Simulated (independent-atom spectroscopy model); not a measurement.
X-ray reflectivity of MgO / Si

Calculated: specular X-ray reflectivity by Parratt recursion with Névot-Croce roughness and Henke factors; no beam divergence or background; θ is the grazing angle of incidence, not 2θ. Photon energy 6930.3 eV; layers from the top.

| layer | density (g/cm³) | thickness (nm) | roughness of its top (nm) |
| --- | --- | --- | --- |
| MgO | 3.26 | 1.63 | 0.54 |
| Si | 2.33 | substrate | 0.54 |

(θ (°), log₁₀ R): (0.100, -0.01), (0.150, -0.01), (0.200, -0.03), (0.250, -0.08), (0.300, -0.92), (0.350, -1.35), (0.400, -1.65), (0.450, -1.89), (0.500, -2.09), (0.550, -2.26), (0.600, -2.41), (0.650, -2.55), (0.700, -2.67), (0.750, -2.79), (0.800, -2.90), (0.850, -3.01), (0.900, -3.10), (0.950, -3.20), (1.000, -3.29), (1.050, -3.38), (1.100, -3.47), (1.150, -3.56), (1.200, -3.65), (1.250, -3.73), (1.300, -3.82), (1.350, -3.90), (1.400, -3.99), (1.450, -4.07), (1.500, -4.16), (1.550, -4.24), (1.600, -4.33), (1.650, -4.42), (1.700, -4.50), (1.750, -4.59), (1.800, -4.68), (1.850, -4.77), (1.900, -4.86), (1.950, -4.96), (2.000, -5.05), (2.050, -5.15), (2.100, -5.24), (2.150, -5.34), (2.200, -5.44), (2.250, -5.54), (2.300, -5.64), (2.350, -5.75), (2.400, -5.85), (2.450, -5.96), (2.500, -6.07), (2.550, -6.18), (2.600, -6.28), (2.650, -6.39), (2.700, -6.50), (2.750, -6.61), (2.800, -6.72), (2.850, -6.83), (2.900, -6.94), (2.950, -7.04), (3.000, -7.14), (3.050, -7.24)

The reflectivity stays below one half from 0.3° on. Away from its ends the grid shows no minima deeper than 0.02 in log₁₀ R, and log₁₀ R is -7.2 at 3.05°.
